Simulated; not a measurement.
SrTe:
```
CELL_PARAMETERS angstrom
      0.00000     3.35931     3.35931
      3.35931     0.00000     3.35931
      3.35931     3.35931     0.00000
ATOMIC_POSITIONS crystal
  Sr 0.00000 0.00000 0.00000
  Te 0.50000 0.50000 0.50000
```

Relaxed with PBE.

Question: Decompose the optical modes at the zone centre into irreducible representations, and say which are infrared and Raman allowed.

Answer: Point group m-3m: Γ_opt = T1u. Infrared: T1u. Raman: none.

Question: Assign frequencies (DFPT, PBE in a plane-wave PAW code; without the LO–TO term).

Answer: T1u 111 cm⁻¹.

Space group Fm-3m (rock salt). The cell was relaxed with PBE under the symmetry of its start; of distortions, only those at the zone centre were tested. Scalar-relativistic: spin–orbit coupling is off unless named, which matters more the heavier the elements.

Potentials: the later of the program's two PAW sets.
